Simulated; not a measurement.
A starting guess for In2Se3:

```yaml
crystal:
  lattice:
    - [4.39804, 0.00000, 0.00000]
    - [-2.19902, 3.80881, 0.00000]
    - [0.00000, 0.00000, 6.85281]
  atoms:
    - { symbol: In, position: [0.33333, 0.66667, 0.24670] }
    - { symbol: In, position: [0.66667, 0.33333, 0.75330] }
    - { symbol: Se, position: [0.00000, 0.00000, 0.00000] }
    - { symbol: Se, position: [0.33333, 0.66667, 0.64700] }
    - { symbol: Se, position: [0.66667, 0.33333, 0.35300] }
```

What pressure and largest force component does DFT-r²SCAN with PAW potentials find here?

9.0 GPa and 0.94 eV/Å.

Cell and atoms are relaxed under the start's symmetry. What changes?

The volume grows by 17.6 % and the energy changes by -448 meV/atom; space group P-3m1. Structure at the end of this first relaxation, on a coarse k-mesh:
```yaml
crystal:
  lattice:
    - [3.97584, 0.00000, 0.00000]
    - [-1.98792, 3.44318, 0.00000]
    - [0.00000, 0.00000, 9.85821]
  atoms:
    - { symbol: In, position: [0.33333, 0.66667, 0.18942] }
    - { symbol: In, position: [0.66667, 0.33333, 0.81058] }
    - { symbol: Se, position: [0.00000, 0.00000, 0.00000] }
    - { symbol: Se, position: [0.33333, 0.66667, 0.67638] }
    - { symbol: Se, position: [0.66667, 0.33333, 0.32362] }
```

A made-up cell: these elements were put on the sites of a structure type; neither database checked (COD, Materials Project) lists it. COD files the formula under space group No. 160, 166, 169, 170, so this cell is another polymorph or a model. Whether it is the stable phase at ambient conditions was not checked. The cell was relaxed with r²SCAN under the symmetry of its start; its stability against distortions is not shown here.

Potentials: the earlier of the program's two PAW sets. The files were generated under PBE; for other functionals the program regenerates the frozen cores, and for LDA and PBEsol the local potential too.
